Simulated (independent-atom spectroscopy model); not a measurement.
ThB₂O₅: photoelectron survey

Material: ThB₂O₅, density 6.244 g/cm³ (from a cell in the Crystallography Open Database). Simulated survey. Each area is atoms × Dirac-Hartree-Slater cross section × dipole angular factor (unpolarised light) × TPP-2M mean free path, with flat transmission and tabulated elemental binding energies, so there are no chemical shifts. The TPP-2M gap parameter is set to 0, which shortens the paths if the solid is an insulator. At this photon energy non-dipole terms are ignored and TPP-2M is extrapolated. Listed are full shells bound by more than 14 eV, with kinetic energy above 150 eV and area above 1 % of the strongest (a doublet is listed only if both partners pass the cuts on binding and kinetic energy, and then whole if its stronger partner passes 1 %); Auger lines and the 2s levels of N, O and F are left out, and shallow levels are bands in real solids.

Conditions: photon energy 9251.7 eV, 45° between source and analyser.

```
binding energy (eV)  assignment  relative intensity
               16.6    Th 6p3/2                 1.3
               24.5    Th 6p1/2                0.84
               85.4    Th 5d5/2                 5.6
               92.5    Th 5d3/2                 4.3
              182.0    Th 5p3/2                 7.7
              229.0    Th 5p1/2                 4.5
              290.0       Th 5s                 3.8
              333.1    Th 4f7/2                 5.3
              342.4    Th 4f5/2                 4.4
              532.0        O 1s                 6.9
              675.2    Th 4d5/2                28.8
              712.1    Th 4d3/2                21.9
              966.4    Th 4p3/2                31.2
             1168.0    Th 4p1/2                17.4
             1330.0       Th 4s                13.1
             3332.0    Th 3d5/2               100.0
             3491.0    Th 3d3/2                75.0
             4046.0    Th 3p3/2                85.4
             4830.0    Th 3p1/2                39.8
             5182.0       Th 3s                24.5
```

No peak is listed for B: its lines are not excited, lie outside the range or fall under the cut.
